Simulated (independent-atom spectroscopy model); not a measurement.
Simulated ion backscattering from a thin film (Rutherford cross sections with L'Ecuyer screening, mean atomic weights, no energy loss or resonances); ideal resolution, and atoms about as light as the ion give no peak. Conditions: 2 MeV ⁴He ions, scattering angle 165°.

Problem. Which composition gives this spectrum?

```
energy (keV)  relative intensity
        1531                33.5
        1815               100.0
```

In this model the signal per atom, relative to the largest, is 0.168 for the peak at 1531, 1.00 for the peak at 1815.

A. DyCo₂
B. Dy₂Co₁₇
C. Dy₄Co₃
D. Dy₂Co₇

Solution. A. Assignments: 1531 Co, 1815 Dy. Intensity over signal per atom gives Co 33.5/0.168 ≈ 200, Dy 100.0/1.00 ≈ 100, in the ratio 2 : 1.
